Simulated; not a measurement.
Input file of a DFT run on Ac2S with the program:

```yaml
crystal:
  lattice:
    - [0.0, 3.6161892968, 3.6161892968]
    - [3.6161892968, 0.0, 3.6161892968]
    - [3.6161892968, 3.6161892968, 0.0]
  atoms:
    - { symbol: Ac, position: [0.25, 0.25, 0.25] }
    - { symbol: Ac, position: [0.75, 0.75, 0.75] }
    - { symbol: S, position: [0.0, 0.0, 0.0] }
basis:
  ecutwfc: 600
  ecutrho_ratio: 5
kpoints:
  mp_grid: { grid: [8, 8, 8] }
hamiltonian:
  xc: pbesol
scf:
  occupations: { method: gaussian, width: 0.05 }
output:
  forces: true
  stress: true
  eigenvalues: true
```

The start was a prototype's sites filled with these elements, not a measured cell.

The output:

```
Pseudopotentials: kind: paw
Pseudopotential: Ac, paw, valence charge 21, recommended cutoff 590 eV (normal), Ac.paw
Pseudopotential: S, paw, valence charge 6, recommended cutoff 420 eV (normal), S.paw
Crystal: 3 atoms, lattice volume = 94.577 Å³
Basis set: ecut = 600 eV, 3143 PW (Γ), exchange–correlation on 96×96×96 points (8 copies of the dense FFT grid, shifted against one another)
Bands: 29, of which v1, the nominal top of the filled ones, is band 24 counted from 1 (23 counted from 0)
Symmetry: 48 space group operations
Space group: Fm-3m (ITA 225), of the structure as read, at distance tolerance 4.6e-5 Å
k-points: 29 of 512
Initial density: superposition of atomic densities (chi_scale 0.1, normalization cell, long waves kept (reshape's long-wave potential 0.00 eV rms))
Initial wavefunctions: pseudopotential atomic-orbital guess
Functional: x = pbesol(κ = 0.804, μ = 0.12346), c = pbesol(β = 0.046)
```

SCF trace (energy estimate counted from the last row):
```tsv
iteration	ΔE (eV)	density residual (eV)
1	-0.659	2.47e0
2	-0.136	4.69e-1
3	-0.007	2.08e-2
4	-2.9e-04	1.32e-3
5	3.0e-05	1.41e-4
6	8.3e-05	7.51e-6
7	0.000	2.82e-7
8	0.000	5.24e-9
```

```
SCF 1 converged in 8 iterations: F = -32604.215004 eV  dr2 = 5.24e-9
SCF converged after 8 iterations
Free energy (F): -32604.215004 eV
E sigma→0 (E₀):  -32604.212528 eV
Entropy (-TS):   -0.004952 eV (-1.651 meV/atom)
Fermi energy:    13.870673 eV
--- Forces (eV/Å), atoms counted from 1 ---
  atom   1  Ac     0.00000000     0.00000000     0.00000000
  atom   2  Ac     0.00000000     0.00000000     0.00000000
  atom   3  S      0.00000000     0.00000000     0.00000000
--- Stress (GPa, compression-positive) ---
        0.011451       0.000000       0.000000
        0.000000       0.011451       0.000000
        0.000000       0.000000       0.011451
  P = ⅓ Tr σ = 0.0115 GPa (0.115 kbar)
```

In short (PBEsol): pressure 0.0 GPa, gap on the mesh zero (metallic).

Scalar-relativistic only: spin–orbit splittings of the heavy atoms' levels are missing.

Cost: of two timed runs behind this (PBEsol single point; inputs of 3 atoms), the shorter took 5.3 s of wall time and the longer 23 s, on 4 threads (processor not recorded). The program was a development build.
